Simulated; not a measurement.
ZrS₂:
```
CELL_PARAMETERS angstrom
      3.68035     0.00000     0.00000
     -1.84018     3.18728     0.00000
      0.00000     0.00000     5.93347
ATOMIC_POSITIONS crystal
  Zr 0.00000 0.00000 0.00000
  S  0.33333 0.66667 0.24241
  S  0.66667 0.33333 0.75759
```

Relaxed with r²SCAN+D4. Special points in fractions of this cell's reciprocal vectors: Γ (0.000, 0.000, 0.000); M (0.500, 0.000, 0.000); K (0.333, 0.333, 0.000); A (0.000, 0.000, 0.500); L (0.500, 0.000, 0.500); H (0.333, 0.333, 0.500).

Task: List the band energies nearest the valence-band maximum at these points for the unnamed program at the r²SCAN+D4 level (PAW).

Result: In eV from the valence-band maximum; about four levels below and three above (degenerate sets whole), none deeper than 8.9 eV; points with the same levels are listed once.

| k | below | above |
|---|---|---|
| Γ | -2.97 -2.97 -0.16 -0.16 -0.03 | 1.85 1.85 2.74 |
| M | -2.62 -2.48 -1.84 -1.32 | 1.43 3.58 3.88 |
| K | -3.44 -3.44 -2.11 -2.11 -1.51 | 2.50 3.51 3.51 |
| A | -2.93 -2.93 -1.76 -0.29 -0.29 | 1.81 1.81 3.11 |
| L | -2.76 -2.33 -1.07 -0.83 | 1.26 3.57 3.88 |
| H | -3.15 -2.03 -1.86 -1.86 | 2.61 3.23 3.23 |

Space group P-3m1 (CdI2 type). The cell was relaxed with r²SCAN+D4 under the symmetry of its start. The run is not spin-polarised. Spin–orbit coupling is left out wherever it is not named.

Potentials: the later of the program's two PAW sets.
